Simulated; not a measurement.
Formation energies in the F–Li system, lowest calculated structure of each composition. Method: PBEsol (plane waves to 420 eV, PAW, scalar-relativistic). Element references, the lowest calculated here: F (R-3m, a generated molecular cell), Li (Fm-3m, not the ambient form); gases are represented by their molecular solids.

```
phase  x(Li)  space group  E_f (eV/atom)  above hull (eV/atom)
-----  -----  -----------  -------------  --------------------
F      0.000         R-3m           0.00                  0.00
LiF2   0.333      P4₂/mnm          -1.70                  0.27
LiF    0.500        Fm-3m          -2.95                  0.00
Li     1.000        Fm-3m           0.00                  0.00
```

For LiF2 a lower structure may exist, so the energies are upper bounds and are not judged. On the hull: LiF.

Hull of the energies calculated here, no anion corrections, zero temperature, no zero-point energy; an uncalculated phase could lie lower. Values are rounded to 0.01 eV/atom. Not shown to be the ambient phase of their composition (a lower form may be missing, and a cell relaxed within its start's symmetry can be a saddle point): LiF2 (P4₂/mnm). Spin states reached: non-magnetic, ferromagnetic; non-magnetic ones ran without spin or lost their moments; spin orders were not searched systematically.
